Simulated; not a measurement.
CF4 on a (001) slab of Zr (P6_3/mmc (No. 194)), 4 planes, outer planes Zr (top) and Zr (bottom), 1 a cell of 35.2 Å², relaxed and still whole (its atoms last):

```xyz
21
Lattice="6.3710 0.0000 0.0000 -3.1855 5.5175 0.0000 0.0000 0.0000 27.8671" Properties=species:S:1:pos:R:3 pbc="T T T"
Zr    1.5928    0.9196    8.0000
Zr    0.0000    3.6783    8.0000
Zr    4.7783    0.9196    8.0000
Zr    3.1855    3.6783    8.0000
Zr    0.0000    1.8392   10.5550
Zr   -1.5928    4.5979   10.5550
Zr    3.1855    1.8392   10.5550
Zr    1.5928    4.5979   10.5550
Zr    1.5934    0.9189   13.1896
Zr    0.0004    3.6790   13.1899
Zr    4.7775    0.9194   13.1900
Zr    3.1856    3.6783   13.1898
Zr    0.0003    1.8392   15.6282
Zr   -1.5931    4.5970   15.6313
Zr    3.1847    1.8398   15.6315
Zr    1.5941    4.5979   15.6318
F    -0.8399    4.5812   19.4702
C     0.0207    5.5059   19.9086
F     1.2470    5.2259   19.4548
F    -0.3549    6.7109   19.4673
F     0.0308    5.5054   21.2449
```

All numbers below come from an electronic-structure code, DFT PBE+D3(BJ), scalar-relativistic, plane waves, PAW. Plane waves to 420 eV, a k mesh through Γ of 4×4×1 on the computed 21-atom cell and Gaussian smearing (0.10 eV); no spin polarisation. The cell repeats along c with a dipole correction in the vacuum.

It binds with 0.14 eV a molecule against the clean slab and the free molecule (no zero-point or thermal terms); its shortest contact is F–Zr 3.89 Å. Take first-order desorption with no barrier to adsorption, no reaction on the face and an assumed prefactor of 10^13 s⁻¹.

(1) How long does a molecule stay at 473 K?

(2) Where does its peak lie in a desorption experiment heated at 1 K/s?

(3) Is this physisorption or chemisorption?

Answers

(1) τ = ν⁻¹·exp(E/k_BT) with k_BT = 0.0408 eV: E/k_BT = 3.4, so τ ≈ 3×10^-12 s. At about one hit a site a second (10⁻⁶ mbar) the coverage is near τ × 1 s⁻¹, so a layer needs more than atmospheric pressure.

(2) The peak obeys E/(k_B·T_p²) = (ν/β)·exp(−E/k_BT_p). Solving gives T_p ≈ 53 K (E/k_BT_p = 30.5). An error of 0.1 eV in E moves it by about 38 K, and larger molecules have larger prefactors, which lowers it.

(3) The contact of 3.89 Å is 1.68 times the sum of covalent radii, and deformation and lateral interaction add up to 0.00 eV; about 0.01 e cross the plane between them. This is physisorption.

Wall time of the runs, where recorded: PBE+D3(BJ) cell relaxation (2 atoms), 22 s; PBE+D3(BJ) single point (3 runs, 5 to 21 atoms), 6.5 to 58 s each; PBE+D3(BJ) relaxation (4 runs, 5 to 21 atoms), 12 s to 23 min each. They ran on 4 threads of various AMD EPYC, Arm Neoverse and Intel Xeon processors. Launch command of the longest: `dft run input.yaml --threads 4 --pin off --max-ram 10240MiB --backend cpu --events-out ev --progress --plain --runs-dir out`. This isn't a like-for-like benchmark. The hosts were shared, so the times are rough. The program was a development build.
